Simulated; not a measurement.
Data:

ZrS₂:
Space group P-3m1 (No. 164); a = 3.6854 Å, b = 3.6854 Å, c = 6.7692 Å, α = 90.00°, β = 90.00°, γ = 120.00°

```
atom  site  symmetry       x       y       z
----  ----  --------  ------  ------  ------
Zr      1a      -3m.  0.0000  0.0000  0.0000
S       2d       3m.  0.3333  0.6667  0.2140
```

This is the PBE-relaxed structure.

All from PBE (plane waves, PAW), unless another level is named. Predict the band gap.

1.14 eV (indirect).

What about the formation energy from the elements (no fitted shifts)?

-151 kJ/mol of atoms.

What about the smallest direct gap on the standard path?

1.69 eV.

Next, the conduction-band minimum?

at L (3 equivalent valleys).

Give the valence-band maximum.

at Γ.

The PBE relaxation kept the symmetry of its start. The run is not spin-polarised. The volume lies over 15 % above that of the usual cell of this phase: another minimum, or an error of the functional. A crystal of weakly bound layers computed without a dispersion correction: the cell and the soft elastic constants depend strongly on that. The references are the lowest solids computed at this level, not always the standard phases. Scalar-relativistic: spin–orbit coupling is off unless named, which matters more the heavier the elements.

Potentials: the later of the program's two PAW sets.
